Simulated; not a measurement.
## Na: stiffness from a series of strains

```yaml
crystal:
  lattice:
    - [-2.11750, 2.11750, 2.11750]
    - [2.11750, -2.11750, 2.11750]
    - [2.11750, 2.11750, -2.11750]
  atoms:
    - { symbol: Na, position: [0.00000, 0.00000, 0.00000] }
```

The conventional cell has a = 4.235 Å, b = 4.235 Å, c = 4.235 Å, α = 90.00°, β = 90.00°, γ = 90.00°. Around Na (atom 1) lie 8 Na at 3.67 Å.

Structure: COD 9011002, as refined from experiment and not relaxed.

Level of theory: DFT, PBEsol, all-electron LAPW, scalar-relativistic.

Numerical set-up: a Γ-centred 12×12×12 k mesh, Fermi–Dirac smearing of 0.05 eV, basis error target 0.25 meV/atom, no spin polarisation.

The strain is applied along the Cartesian axes of the cell as listed (the other components stay zero). Fractional coordinates are held (clamped ions).

σ is the change of stress from the unstrained cell, whose pressure is -0.32 GPa (positive in compression); in σ tension is positive, so slopes are stress–strain coefficients at that pressure. In a metal the k mesh adds noise.

Only quantities that a quadratic follows smoothly over the whole series are listed; rougher ones are left out.

```tsv
εxx = εyy	σzz (GPa)	σxx (GPa)
-0.0300	-0.49	-0.44
-0.0100	-0.16	-0.13
0.0000	0.00	0.00
0.0100	0.15	0.12
0.0200	0.29	0.22
0.0300	0.41	0.33
```

Task: Fit the series and read off the stiffness at zero strain.

Result: Least-squares fits y = p0 + p1 x + p2 x² to the rows give σzz (GPa): p1 = 15.1, p2 = -44; σxx (GPa): p1 = 12.7, p2 = -62. So 2 C12 = 15 GPa and C11 + C12 = 13 GPa.

Task: One run, at εxx = εyy = -0.0200, is withheld. Predict its row.

Result: The fits give -0.32, -0.28; the run gave -0.32, -0.27.

Time and hardware: 7 timed runs behind this needed 3.2 to 6.1 s of wall time each (median 5.8 s), on one thread of Arm Neoverse V1 or Arm Neoverse V2. Launch command: `dft run input.yaml --threads 1 --pin off --max-ram 3072MiB --backend cpu --events-out ev --progress --plain --runs-dir out`. The hosts were shared, and the program was a development build.
